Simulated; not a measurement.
### Question
Each is relaxed and computed with DFT-PBE with PAW potentials. Which is the only metal?
A. GeS, wurtzite
B. GeMo, NiAs type
C. CdS, NiAs type
D. GeS2, R-3m (Ge on 3a, S on 6c)

### Answer
B, GeMo, NiAs type. GeMo: metal; CdS: gap 0.55 eV (direct); GeS2: gap 0.67 eV (indirect); GeS: gap 1.00 eV (indirect). Constructed cells (a structure type filled with these elements, in neither database checked): GeMo, NiAs type; CdS, NiAs type; GeS2, R-3m (Ge on 3a, S on 6c); GeS, wurtzite. Not the usual ambient phase: CdS, NiAs type; GeS, wurtzite; GeS2, R-3m. Weakly bound layers, chains or molecules computed without a dispersion correction, so cells and soft constants are ill determined: GeS2, R-3m (Ge on 3a, S on 6c). All cells were relaxed under the symmetry of their starts (and spin orders); stability against distortions was not tested throughout. Rows with no word on spin ran without spin polarisation. Spin–orbit coupling is left out wherever it is not named.

Potentials: the later of the program's two PAW sets.
